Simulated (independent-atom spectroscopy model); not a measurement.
Simulated ion backscattering from a thin film (Rutherford cross sections with L'Ecuyer screening, mean atomic weights, no energy loss or resonances); ideal resolution, and atoms about as light as the ion give no peak. Conditions: 2 MeV ⁷Li ions, scattering angle 170°.

**Question.** Which composition gives this spectrum?

```
energy (keV)  relative intensity
         309                 1.3
        1410                17.9
        1561                33.7
        1750               100.0
```

In this model the signal per atom, relative to the largest, is 0.00627 for the peak at 309, 0.179 for the peak at 1410, 0.337 for the peak at 1561, 1.00 for the peak at 1750.

A. Cd₂Bi₃Br₃O₂
B. CdBi₈Br₁₀O₈
C. CdBiBrO₂
D. Cd₂Bi₃BrO₂

**Answer.** C. Assignments: 309 O, 1410 Br, 1561 Cd, 1750 Bi. Intensity over signal per atom gives O 1.3/0.00627 ≈ 200, Br 17.9/0.179 ≈ 100, Cd 33.7/0.337 ≈ 100, Bi 100.0/1.00 ≈ 100, in the ratio 2 : 1 : 1 : 1.
